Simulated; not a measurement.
Input and command of a plane-wave DFT calculation:

```yaml
crystal:
  lattice:
    - [3.96034437, 0.0, 0.0]
    - [0.0, 3.96034437, 0.0]
    - [0.0, 0.0, 3.96034437]
  atoms:
    - { symbol: Ta, position: [0.5, 0.5, 0.5] }
    - { symbol: O, position: [0.0, 0.5, 0.5], spin: 1.0 }
    - { symbol: O, position: [0.5, 0.5, 0.0], spin: 1.0 }
    - { symbol: O, position: [0.5, 0.0, 0.5], spin: -1.0 }
basis:
  ecutwfc: 500
kpoints:
  mp_grid: { grid: [10, 10, 10] }
hamiltonian:
  xc: r2scan
scf:
  occupations: { method: gaussian, width: 0.1 }
  lower_state_search: "off"
output:
  forces: true
  stress: true
  eigenvalues: true
  populations: true
magnetization:
  spin_polarized: true
```

```bash
dft run input.yaml --threads 1 --pin off --max-ram 2560MiB --backend cpu --events-out ev --progress --plain --runs-dir out
```

Processor: Intel(R) Xeon(R) Platinum 8259CL CPU @ 2.50GHz (Skylake/Cascade Lake), 1 thread, on a host shared with other jobs.

Problem. How long does it run, and how much memory does it take?

Solution. About 3.5 min on 1 thread of Intel(R) Xeon(R) Platinum 8259CL CPU @ 2.50GHz (Skylake/Cascade Lake), on a shared host, peak memory 0.73 GiB. It solves 21 bands at 126 k points (the mesh reduced by the symmetry that the task leaves, which can be less than the crystal's) with about 1575 plane waves, in 24 SCF iterations.
